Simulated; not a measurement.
ZrS:
```cif
data_S2Zr2
_chemical_formula_sum 'Zr2 S2'
_space_group_name_H-M_alt 'P4/nmm :1'
_space_group_IT_number 129
_space_group_name_Hall 'P 4ab 2ab -1ab'
_cell_length_a 3.60076
_cell_length_b 3.60076
_cell_length_c 5.55536
_cell_angle_alpha 90.000
_cell_angle_beta 90.000
_cell_angle_gamma 90.000
loop_
_space_group_symop_operation_xyz
  'x, y, z'
  '-y+1/2, x+1/2, z'
  '-x, -y, z'
  'y+1/2, -x+1/2, z'
  'x+1/2, -y+1/2, -z'
  '-y, -x, -z'
  '-x+1/2, y+1/2, -z'
  'y, x, -z'
  '-x+1/2, -y+1/2, -z'
  'y, -x, -z'
  'x+1/2, y+1/2, -z'
  '-y, x, -z'
  '-x, y, z'
  'y+1/2, x+1/2, z'
  'x, -y, z'
  '-y+1/2, -x+1/2, z'
loop_
_atom_site_label
_atom_site_type_symbol
_atom_site_symmetry_multiplicity
_atom_site_Wyckoff_symbol
_atom_site_fract_x
_atom_site_fract_y
_atom_site_fract_z
_atom_site_occupancy
Zr1 Zr 2 c 0.50000 0.00000 0.18611 1
S1 S 2 c 0.00000 0.50000 0.29610 1
```

Relaxed with r²SCAN.

Problem. Which orbitals make up the states near the Fermi level in r²SCAN in a plane-wave PAW code?

Solution. Within 0.5 eV of the Fermi level: Zr 4d 83 %, S 3p 9 %, outside the projected shells 5 %. Projections are on Löwdin-orthogonalised atomic valence shells; empty p or d shells of many metals are not among them.

Problem. Tabulate the density of states.

Solution. States/eV per cell of 4 atoms, in 0.25 eV bins, energy from the Fermi level.

| E (eV) | total | Zr 4d | S 3p | Zr 5s |
|---|---|---|---|---|
| -7.85 | 0.33 | 0.07 | 0.20 | 0.05 |
| -7.60 | 1.03 | 0.21 | 0.64 | 0.14 |
| -7.35 | 2.35 | 0.50 | 1.53 | 0.24 |
| -7.10 | 3.61 | 0.76 | 2.43 | 0.31 |
| -6.85 | 3.59 | 0.63 | 2.57 | 0.26 |
| -6.60 | 2.64 | 0.42 | 1.96 | 0.15 |
| -6.35 | 1.11 | 0.19 | 0.80 | 0.06 |
| -6.10 | 1.29 | 0.24 | 0.92 | 0.07 |
| -5.85 | 3.67 | 0.87 | 2.53 | 0.14 |
| -5.60 | 6.30 | 1.75 | 4.27 | 0.13 |
| -5.35 | 4.89 | 1.22 | 3.47 | 0.06 |
| -5.10 | 5.20 | 1.11 | 3.89 | 0.04 |
| -4.85 | 5.44 | 0.99 | 4.23 | 0.03 |
| -4.60 | 3.04 | 0.61 | 2.29 | 0.03 |
| -4.35 | 1.62 | 0.34 | 1.21 | 0.01 |
| -4.10 | 0.99 | 0.20 | 0.75 | 0.01 |
| -3.85 | 0.65 | 0.11 | 0.52 | 0.00 |
| -3.60 | 0.24 | 0.03 | 0.20 | 0.00 |
| -3.35 | 0.03 | 0.00 | 0.03 | 0.00 |
| -3.10 | 0.05 | 0.04 | 0.00 | 0.00 |
| -2.85 | 0.11 | 0.09 | 0.02 | 0.00 |
| -2.60 | 0.46 | 0.38 | 0.05 | 0.00 |
| -2.35 | 0.97 | 0.83 | 0.08 | 0.01 |
| -2.10 | 1.41 | 1.22 | 0.11 | 0.02 |
| -1.85 | 1.68 | 1.44 | 0.15 | 0.02 |
| -1.60 | 1.59 | 1.33 | 0.17 | 0.02 |
| -1.35 | 1.54 | 1.26 | 0.19 | 0.02 |
| -1.10 | 1.30 | 1.04 | 0.17 | 0.03 |
| -0.85 | 1.17 | 0.91 | 0.15 | 0.03 |
| -0.60 | 1.28 | 1.02 | 0.15 | 0.03 |
| -0.35 | 2.15 | 1.77 | 0.19 | 0.04 |
| -0.10 | 2.51 | 2.10 | 0.21 | 0.05 |
| 0.15 | 2.44 | 2.02 | 0.21 | 0.06 |
| 0.40 | 1.85 | 1.52 | 0.16 | 0.04 |
| 0.65 | 2.19 | 1.77 | 0.21 | 0.06 |
| 0.90 | 2.44 | 1.99 | 0.21 | 0.07 |
| 1.15 | 3.25 | 2.66 | 0.24 | 0.09 |
| 1.40 | 3.38 | 2.80 | 0.22 | 0.08 |
| 1.65 | 5.10 | 4.04 | 0.35 | 0.16 |
| 1.90 | 5.38 | 4.24 | 0.34 | 0.21 |
| 2.15 | 4.13 | 3.27 | 0.30 | 0.14 |
| 2.40 | 3.39 | 2.62 | 0.26 | 0.15 |
| 2.65 | 3.60 | 2.82 | 0.30 | 0.14 |
| 2.90 | 3.92 | 2.99 | 0.33 | 0.16 |

The workflow started from a Materials Project entry (that database holds measured and hypothetical structures alike); the Crystallography Open Database files this formula in space group No. 129, but the cells were not matched. Whether it is the stable phase at ambient conditions was not checked. The r²SCAN relaxation kept the symmetry of its start; its stability against distortions is not shown here. No spin polarisation was allowed. Spin–orbit coupling is left out wherever it is not named.

Potentials: the later of the program's two PAW sets.
